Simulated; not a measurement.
**Fields on a plane of AlP (zinc blende)**

```yaml
crystal:
  lattice:
    - [0.00000, 2.73927, 2.73927]
    - [2.73927, 0.00000, 2.73927]
    - [2.73927, 2.73927, 0.00000]
  atoms:
    - { symbol: P, position: [0.75000, 0.75000, 0.75000] }
    - { symbol: Al, position: [0.00000, 0.00000, 0.00000] }
```

The slice is a {111} plane (indices of the conventional cell) through the point (0.000, 0.000, 0.000) (fractional), spanned by u = [100] and v = [-1 2 0] in vectors of this cell: u (3.87 Å) and v (6.71 Å, at 90° to u). It covers one period; positions are fractions (u, v).

Atoms on it: Al at (0.00, 0.00); Al at (0.50, 0.50). Other atoms lie within 1 Å of the plane.

The numbers are results of r2SCAN (plane waves to 500 eV, PAW, scalar-relativistic), not measurements. k mesh 10×10×10. Inside the PAW spheres the values are not all-electron values, and peaks at nuclei hang on which shells count as valence. AlP was relaxed with its symmetry unable to fall.

```tsv
v \ u	0.00	0.11	0.22	0.33	0.44	0.56	0.67	0.78	0.89
0.94	0.028	0.040	0.052	0.044	0.052	0.052	0.044	0.052	0.040
0.84	0.086	0.071	0.047	0.053	0.085	0.085	0.053	0.047	0.071
0.75	0.052	0.047	0.043	0.047	0.056	0.056	0.047	0.043	0.047
0.66	0.045	0.048	0.055	0.060	0.052	0.052	0.060	0.055	0.048
0.56	0.044	0.053	0.078	0.081	0.030	0.030	0.081	0.078	0.053
0.47	0.046	0.046	0.056	0.046	0.018	0.018	0.046	0.056	0.046
0.38	0.083	0.062	0.043	0.061	0.083	0.083	0.061	0.043	0.062
0.28	0.076	0.063	0.046	0.048	0.058	0.058	0.048	0.046	0.063
0.19	0.043	0.047	0.049	0.046	0.046	0.046	0.046	0.049	0.047
0.09	0.040	0.068	0.084	0.061	0.047	0.047	0.061	0.084	0.068
0.00	0.014	0.026	0.070	0.056	0.044	0.044	0.056	0.070	0.026
```

Values: density of the lowest conduction band (whole band as if filled, smooth part) in e/Å³. 

```
|000245555555554200|
|001467777777776410|
|013567899999876531|
|123468999999986432|
|112457999999975421|
|112346899999864321|
|111235789998753211|
|001234689998643210|
|000123578987532100|
|000113467876431100|
|000012356665321000|
|000012244544221000|
|000111222222211100|
|111111100000111111|
|222222100000122222|
|333433100000133433|
|555554200000245555|
|777776410001467777|
|999876531013567899|
|999986432123468999|
|999975421112457999|
|999864321112346899|
|998753211111235789|
|998643210001234689|
|987532100000123578|
|876431100000113467|
|665321000000012356|
|544221000000012244|
|222211100000111222|
|000111111111111100|
|000122222222222100|
|000133433333433100|
```
Scale: ten equal steps from 0.000 (start of '0') to 0.139 (end of '9'), in the order '0123456789'. Values: density of the highest valence band (whole band, smooth part) in e/Å³. The map has 18 points along u (one character each, u = 0 at the left) and 32 along v (v = 0 in the bottom row).
